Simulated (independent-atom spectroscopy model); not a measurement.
Er₅Mg: ion backscattering

Material: Er₅Mg, density 8.164 g/cm³ (from a DFT-relaxed cell). Simulated ion backscattering from a thin film (Rutherford cross sections with L'Ecuyer screening, mean atomic weights, no energy loss or resonances); ideal resolution, and atoms about as light as the ion give no peak.

Conditions: 2 MeV ⁴He ions, scattering angle 165°.

```tsv
energy (keV)	assignment	relative intensity	kinematic factor	cross section (b/sr)
1040	Mg	0.60	0.5202	0.183
1820	Er	100.0	0.9102	6.11
```
